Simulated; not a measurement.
# Data sheet: Ti$_{2}$AlN (DFT)

Ti$_{2}$AlN:
```
CELL_PARAMETERS angstrom
      2.96579     0.00000     0.00000
     -1.48290     2.56845     0.00000
      0.00000     0.00000    13.52307
ATOMIC_POSITIONS crystal
  Ti 0.33333 0.66667 0.08492
  Ti 0.66667 0.33333 0.91508
  Ti 0.66667 0.33333 0.58492
  Ti 0.33333 0.66667 0.41508
  Al 0.33333 0.66667 0.75000
  Al 0.66667 0.33333 0.25000
  N  0.00000 0.00000 0.00000
  N  0.00000 0.00000 0.50000
```

Space group P6_3/mmc (No. 194); conventional cell a = 2.966 Å, b = 2.966 Å, c = 13.523 Å, α = 90.00°, β = 90.00°, γ = 120.00°.

Method: PBEsol in a plane-wave PAW code. The cell and atoms are relaxed at this level. Other levels are named where they apply.

Cell and energy:

```json
{
 "volume_per_atom": "12.88 Å³",
 "density": "4.41 g/cm³",
 "Formation energy from the elements (no fitted shifts)": "-1.28 eV/atom"
}
```

Electronic structure:

```json
{
  "electronic_character": "metallic (no gap)",
  "Density of states at the Fermi level": "0.49 states/eV per atom (mean over ±0.08 eV)"
}
```

Mechanics:

```json
{
 "Bulk modulus (Birch–Murnaghan fit)": "164 GPa",
 "Pressure derivative B′": "4.3",
 "Elastic constants (relaxed ions, GPa)": "C11 = 328, C12 = 74.7, C13 = 93.3, C33 = 306, C44 = 136",
 "mechanical_stability": "stable (all eigenvalues of C positive)",
 "hill_bulk_and_shear_moduli": "165 and 126 GPa",
 "Young's modulus": "301 GPa",
 "Poisson's ratio": "0.20",
 "debye_temperature_from_the_elastic_constants": "749 K"
}
```

Phonons:

```json
{
 "highest_zone_centre_frequency": "617 cm^-1",
 "zone_centre_stability": "no imaginary mode at Γ"
}
```

The workflow started from a Materials Project entry (that database holds measured and hypothetical structures alike); the Crystallography Open Database copy checked does not list it. Whether it is the stable phase at ambient conditions was not checked. The cell was relaxed with PBEsol under the symmetry of its start. The run is not spin-polarised. As this level gives no gap, shear constants depend on the k-mesh and smearing (Fermi–Dirac, 0.1 eV here). As this level gives no gap, phonon frequencies hold no LO–TO term and depend on the k-mesh and smearing (Fermi–Dirac, 0.1 eV here). The references are the lowest solids computed at this level, not always the standard phases (solids in place of the gases).

Potentials: the later of the program's two PAW sets.
